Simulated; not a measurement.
Property card for WO3

WO₃:
```yaml
crystal:
  lattice:
    - [15.65137, 0.00000, 0.00000]
    - [0.00000, 3.73043, 0.00000]
    - [0.00000, 0.00000, 3.77286]
  atoms:
    - { symbol: W, position: [0.59496, 0.25000, 0.47454] }
    - { symbol: W, position: [0.40504, 0.75000, 0.52546] }
    - { symbol: W, position: [0.90504, 0.75000, 0.97454] }
    - { symbol: W, position: [0.09496, 0.25000, 0.02546] }
    - { symbol: O, position: [0.70270, 0.25000, 0.48527] }
    - { symbol: O, position: [0.29730, 0.75000, 0.51473] }
    - { symbol: O, position: [0.79730, 0.75000, 0.98527] }
    - { symbol: O, position: [0.20270, 0.25000, 0.01473] }
    - { symbol: O, position: [0.43815, 0.25000, 0.49791] }
    - { symbol: O, position: [0.56185, 0.75000, 0.50209] }
    - { symbol: O, position: [0.06185, 0.75000, 0.99791] }
    - { symbol: O, position: [0.93815, 0.25000, 0.00209] }
    - { symbol: O, position: [0.57721, 0.25000, 0.99062] }
    - { symbol: O, position: [0.42279, 0.75000, 0.00938] }
    - { symbol: O, position: [0.92279, 0.75000, 0.49062] }
    - { symbol: O, position: [0.07721, 0.25000, 0.50938] }
```

Space group Pnma (No. 62); conventional cell a = 15.6514 Å, b = 3.7304 Å, c = 3.7729 Å, α = β = γ = 90.00°.

Method: the unnamed program at the PBEsol level (PAW). The cell and atoms are relaxed at this level. Other levels are named where they apply.

### Cell and energy

```json
{
 "volume_per_atom": "13.77 Å³",
 "density": "6.99 g/cm³",
 "Formation energy from the elements (no fitted shifts)": "-2.07 eV/atom"
}
```

### Electronic structure

```json
{
 "band_gap": "1.12 eV (indirect)",
 "valence_band_maximum": "at T (k = 0.000, 0.500, 0.500 in fractions of the reciprocal vectors)",
 "conduction_band_minimum": "at Γ",
 "smallest_direct_gap_on_the_standard_path": "2.04 eV",
 "electron_effective_mass": "0.22, 0.29, 19 mₑ (principal values)"
}
```

### Magnetism

```json
{
 "magnetic_order": "non-magnetic (starting moments vanished)"
}
```

The start of the workflow was typed in or built on a structure type; the Crystallography Open Database files this formula in space group No. 62, but the cells were not matched. Its standing as an ambient phase is unchecked. Symmetry was held in the PBEsol relaxation; whether a distortion lowers the energy is not shown. The workflow began spin-polarised and lost its moments. No Hubbard U is applied. A crystal of weakly bound layers computed without a dispersion correction: the cell and the soft elastic constants depend strongly on that. The references are the lowest solids computed at this level, not always the standard phases (solids in place of the gases). Scalar-relativistic: spin–orbit coupling is off unless named, which matters more the heavier the elements.

Potentials: the earlier of the program's two PAW sets. The files were generated under PBE; for other functionals the program regenerates the frozen cores, and for LDA and PBEsol the local potential too.
